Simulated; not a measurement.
With the unnamed program at the PBEsol level (PAW), TaP in the tetragonal phase (I4_1md; Ta on 4a, P on 4a) relaxes to a = 3.310 Å, c = 11.277 Å. P has 6 nearest neighbours from 2.51 Å (trigonal prismatic). Against the elements it lies at -100 kJ/mol-atom, with no fitted shifts.

Electronic character: no gap, with almost no states at the Fermi level (zero-gap or semimetallic). Gap from PBEsol with spin–orbit coupling: none (metallic).

The bulk modulus is 2170 kbar. The highest mode at Γ lies at 410 cm⁻¹.

The workflow started from a Materials Project entry (that database holds measured and hypothetical structures alike); the Crystallography Open Database copy checked does not list it. COD files the formula under space group No. 141, so this cell is another polymorph or a model. Whether it is the stable phase at ambient conditions was not checked. Symmetry was held in the PBEsol relaxation; of distortions, only those at the zone centre were tested. The run is not spin-polarised. A small band overlap can be real or an error of a semilocal functional. As this level gives no gap, phonon frequencies hold no LO–TO term and depend on the k-mesh and smearing (Fermi–Dirac, 0.1 eV here). The references are the lowest solids computed at this level, not always the standard phases. Spin–orbit coupling is left out wherever it is not named.

Potentials: the earlier of the program's two PAW sets. The files were generated under PBE; for other functionals the program regenerates the frozen cores, and for LDA and PBEsol the local potential too.
